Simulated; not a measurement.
CdS:
```yaml
crystal:
  lattice:
    - [0.00000, 2.87827, 2.87827]
    - [2.87827, 0.00000, 2.87827]
    - [2.87827, 2.87827, 0.00000]
  atoms:
    - { symbol: S, position: [0.75000, 0.75000, 0.75000] }
    - { symbol: Cd, position: [0.00000, 0.00000, 0.00000] }
```

Tensor components refer to the Cartesian frame of this cell.

**Question.** Give the high-frequency dielectric tensor and the Born effective charge tensors of the independent atoms from DFPT, LDA (plane waves, PAW).

**Answer.** 
ε∞:
```
6.63  0.00  0.00
0.00  6.63  0.00
0.00  0.00  6.63
```
Z* of atom 1 (S), rows: field, columns: displacement, in e:
```
-2.13   0.00   0.00
 0.00  -2.13   0.00
 0.00   0.00  -2.13
```
Z* of atom 2 (Cd), rows: field, columns: displacement, in e:
```
2.13  0.00  0.00
0.00  2.13  0.00
0.00  0.00  2.13
```

Space group F-43m (zinc blende). The cell was relaxed with LDA under the symmetry of its start; phonons on a q-mesh show no instability. Scalar-relativistic: spin–orbit coupling is off unless named, which matters more the heavier the elements.

Potentials: the later of the program's two PAW sets.
